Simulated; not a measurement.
Values for one crystal, relaxed and computed with PBEsol in a plane-wave PAW code; other levels are named.

Volume per atom: 12.91 Å³
Electronic character: metallic (no gap)
Pressure derivative B′: 3.5
Bulk modulus (Birch–Murnaghan fit): 124 GPa
Formation energy from the elements (no fitted shifts): -0.27 eV/atom
Density of states at the Fermi level: 0.99 states/eV per atom (mean over ±0.08 eV)

### Question
Which of these materials gives this?
A) ZrN, Pm-3m (Zr on 3c, N on 3d)
B) Mn4N, Pm-3m (Mn on 1a, Mn on 3c, N on 1b)
C) AlPt3N, anti-perovskite
D) ScNiN2, R-3m (Sc on 3b, Ni on 3a, N on 6c)

### Answer
D, ScNiN2, R-3m (Sc on 3b, Ni on 3a, N on 6c)

The start of the workflow was typed in or built on a structure type; neither database checked (COD, Materials Project) lists it. Its standing as an ambient phase is unchecked. The PBEsol relaxation kept the symmetry of its start; whether a distortion lowers the energy is not shown. Magnetic state: ferromagnetic, the only order run, not a proven ground state. No Hubbard U is applied. The references are the lowest solids computed at this level, not always the standard phases (solids in place of the gases).

Potentials: the earlier of the program's two PAW sets. The files were generated under PBE; for other functionals the program regenerates the frozen cores, and for LDA and PBEsol the local potential too.
